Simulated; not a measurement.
The relaxed structure here is a generated cell of Si2Mo: the first start was made by placing the elements on the sites of a structure type, and the end was not matched to a known phase here, so it may be hypothetical. Known forms of Si2Mo include space group No. 139.

One stationary structure of Si$_{2}$Mo. Space group P6₃/mmc (No. 194), AFLOW prototype AB2_hP6_194_c_ad (B8_2, as in InNi2). The numbers are results of PBE (plane waves to 420 eV, PAW, scalar-relativistic), not measurements.

```xyz
6
Lattice="4.4587 0.0000 0.0000 -2.2294 3.8614 0.0000 0.0000 0.0000 4.9894" Properties=species:S:1:pos:R:3 pbc="T T T"
Mo     0.0000     2.5743     1.2474
Mo     2.2294     1.2871     3.7421
Si     0.0000     0.0000     0.0000
Si     0.0000     0.0000     2.4947
Si     0.0000     2.5743     3.7421
Si     2.2294     1.2871     1.2474
```

```json
{
  "volume_per_atom": "14.32 Å³",
  "band_gap": "no gap (metallic)",
  "Density of states at the Fermi level": "about 0.72 states/eV/atom (0.05 eV Fermi–Dirac broadening, 12×12×9 k-mesh)",
  "shortest_distances": "Mo–Si 2.49 Å; Si–Si 2.49 Å; Mo–Mo 3.58 Å",
  "k-mesh": "12×12×9"
}
```

Band energies at high-symmetry points (eV from the Fermi level; labels of this space group; no spin-orbit coupling), from −5 eV up to 0.9 eV:

| point | energies |
|---|---|
| Γ | -4.29 -4.29 -3.29 -2.78 -2.78 -1.82 -1.82 -0.32 |
| M | -4.53 -4.10 -2.88 -2.82 -2.29 -1.89 -0.33 -0.01 0.11 0.16 0.51 |
| K | -4.52 -4.52 -2.54 -1.26 -1.26 -0.91 0.41 0.47 |
| A | -4.75 -4.75 -3.85 -3.85 -1.22 -1.22 -1.22 -1.22 0.59 0.59 0.59 0.59 |
| L | -4.99 -4.99 -2.75 -2.75 -1.91 -1.91 -0.67 -0.67 0.80 0.80 |
| H | -3.63 -3.63 -2.81 -2.81 -1.81 -1.81 -0.37 -0.37 0.35 0.35 |

No spin polarisation in the result.

The run could not lose the symmetry of its start: the end is stationary, and may be a saddle point rather than a minimum.

All atoms sit on sites fixed by symmetry, so only the cell could relax.
